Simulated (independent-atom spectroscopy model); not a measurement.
k-ratios are calculated against notional pure-element standards by Monte Carlo with 8000 tracks; absorption is included, secondary fluorescence is not, and H to Be give no line.

Question: At 15 keV and take-off angle 40° a compound of density 6.684 g/cm³ gives the k-ratios La Lα 0.488, Te Lα 0.470. It holds only these elements. What is its simplest formula?

Answer: The composition follows by iterating the matrix correction: LaTe, with mass fractions La 52.1 %, Te 47.9 %. The matrix corrections, mass fraction over k-ratio, are La 1.07, Te 1.02; the escaping fractions of the generated X-rays are La 0.87, Te 0.90.

Run: 0.75 s of CPU time on 1 thread of Intel(R) Xeon(R) Processor @ 2.60GHz (shared host), peak memory 0.87 GiB. The time includes the standards where they had not yet been cached.
